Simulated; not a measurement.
Question: Volume from PBE minus that from r²SCAN (% of the latter), each on its own relaxed cell (plane waves, PAW; no spin–orbit coupling, no Hubbard U), over 74 phases of the class «crystals with elements from indium on»: what sign and size do you expect?

Answer: Mean 1.8 %, median 1.7 %, mean absolute 1.9 %; eight in ten lie between 0.6 and 3.4 %, and 96 % are above zero.

Some cases that may be named, with their rank among the 74 from the lowest: LaB2, MoSi2 or CaC2 type -1.9 % (rank 1); WS2, Pa-3 (W on 4a, S on 8c) -1.0 % (rank 2); PbS, rock salt 1.7 % (rank 37); Re, P-6m2 (Pearson symbol hP8) 1.8 % (rank 38); GaSb, zinc blende 4.1 % (rank 73); Sn, diamond 4.1 % (rank 74).

The phases are those computed here (of each formula those with measured values and the lowest at some level), not a balanced benchmark, and neither functional is the truth. Pairs that end in unlike spin orders or unlike minima (c/a over 6 % apart, 30 % for weakly bound crystals), magnets with 4f shells, solids of gases and phases set aside for tests are left out.

5 of the phases carry moments, in the orders computed and without U.

Spin orders computed, not proven ground states: WS2, Pa-3 (W on 4a, S on 8c) with PBE ferromagnetic; WS2, Pa-3 (W on 4a, S on 8c) with r²SCAN ferromagnetic. Typed or built starts, not in the databases checked: LaB2, MoSi2 or CaC2 type; WS2, Pa-3 (W on 4a, S on 8c); Re, P-6m2 (Pearson symbol hP8). Not the usual ambient phase: WS2, Pa-3 (W on 4a, S on 8c); Re, P-6m2 (Pearson symbol hP8); Sn, diamond. All cells were relaxed under the symmetry of their starts (and spin orders); stability against distortions was not tested throughout. Named crystals with no word on spin ran without spin polarisation. Spin–orbit coupling is left out wherever it is not named.

Potentials: the earlier of the program's two PAW sets.

The program is a plane-wave DFT code.
